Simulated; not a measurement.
In a layered crystal C₃₃ measures how stiffly the sheets hold together, C₄₄ how easily they slide, and C₁₁/C₃₃ how unlike sound travels along and across them.

The reference row is graphite. Hexagonal and trigonal crystals, c along the stacking.

Where the numbers come from: C₁₁, C₃₃, C₄₄: r²SCAN with a dispersion term, elastic tensor; density: r²SCAN, relaxed cell. The D4 dispersion term is added in values of the rows graphite, MoSeS (P-6m2, hP6), GeSb2Te4, Ge2Sb2Te5, WS2.

Runs started from generated or typed cells of the structure named: graphite; GeSb2Te4. No claim is made that these are known or stable phases: MoSeS (P-6m2, hP6), which stacks MoS2 and MoSe2 sheets in turn. Ge2Sb2Te5 was run in the sequence with Ge layers nearest the van der Waals gap and Sb inside; in GeSb2Te4 Sb is nearest the gap. Other cation orders can differ in stiffness. Spin–orbit coupling is left out unless named.

```tsv
crystal	C₁₁ (GPa)	C₃₃ (GPa)	C₄₄ (GPa)	density (g/cm³)
graphite, reference	1090	36.0	3.97	2.26
MoSeS (P-6m2, hP6)	206	43.5	14.1	5.90
GeSb2Te4 (R-3m)	82.3	35.6	20.0	6.29
Ge2Sb2Te5 (P-3m1)	73.3	27.0	20.2	6.16
WS2 (P6₃/mmc)	253	44.5	14.2	7.53
```

Model: anisotropy = C₁₁/C₃₃; longitudinal speed in the plane = √(C₁₁/ρ); longitudinal speed along c = √(C₃₃/ρ); transverse speed along c = √(C₄₄/ρ).

### Question
From the table, find anisotropy, in-plane speed, cross-plane speed and shear speed along c for Ge2Sb2Te5.

### Answer

1. anisotropy: 73.3/27.0 = 2.7
2. in-plane speed: √(73.3/6.16) = 3.4 km/s
3. cross-plane speed: √(27.0/6.16) = 2.1 km/s
4. shear speed along c: √(20.2/6.16) = 1.81 km/s

### Question
Which order results for anisotropy (highest first)?

### Answer
The same steps for every row:

```csv
crystal,C₁₁/C₃₃,in-plane speed (km/s),cross-plane speed (km/s),shear speed along c (km/s)
"graphite, reference",30,22.0,4.0,1.33
"MoSeS (P-6m2, hP6)",4.7,5.9,2.7,1.55
GeSb2Te4 (R-3m),2.3,3.6,2.4,1.78
Ge2Sb2Te5 (P-3m1),2.7,3.4,2.1,1.81
WS2 (P6₃/mmc),5.7,5.8,2.4,1.37
```

Ranking by anisotropy, highest first: graphite (30 ± 3.7), WS2 (5.7 ± 0.70), MoSeS (P-6m2, hP6) (4.7 ± 0.58), Ge2Sb2Te5 (2.7 ± 0.33) ≈ GeSb2Te4 (2.3 ± 0.28). The ± follows from allowances picked for this note (C₁₁ 5 %, C₃₃ 5 %, 10 % for the model), carried to first order and added in quadrature; ≈ joins neighbours closer than their two ± added in quadrature.

C₃₃ and C₄₄ depend strongly on the dispersion correction. Where several phases of a formula are at hand, those over 0.1 eV/atom above the lowest were not drawn (by r²SCAN where it compared them, else by the largest value; a layered or molecular lowest phase counts only with a dispersion term); other phases could lie lower still. Rows were sampled with a lean to familiar crystals, related or not, whatever their agreement with measurement; tables with many equal figures were not kept. Limits of the draw: C₄₄ over 0.3 GPa; no unfamiliar magnets, and cubic perovskites only if shown or known to be stable. As a rule kept out of such tables: 4f compounds, open-shell compounds run without a Hubbard term, cells found unstable in the tests at hand, cells close to a higher symmetry, and runs set to a pressure or over 12 % in volume from the crystal's fullest run.
